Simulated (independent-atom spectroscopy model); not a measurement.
# TiI₃: ion backscattering

Material: TiI₃, density 4.95 g/cm³ (from a cell in the Crystallography Open Database). Calculated for a thin film: kinematic factor at the mean atomic weight, Rutherford cross section in the laboratory frame with L'Ecuyer screening, area = atoms × cross section. Energy loss, isotope splitting and nuclear resonances are left out, resolution is ideal, and atoms about as light as the ion give no peak.

Conditions: 2 MeV ⁴He ions, scattering angle 165°.

```
energy (keV)  assignment  relative intensity  kinematic factor  cross section (b/sr)
        1438          Ti                 5.7            0.7192                 0.638
        1767           I               100.0            0.8833                  3.72
```
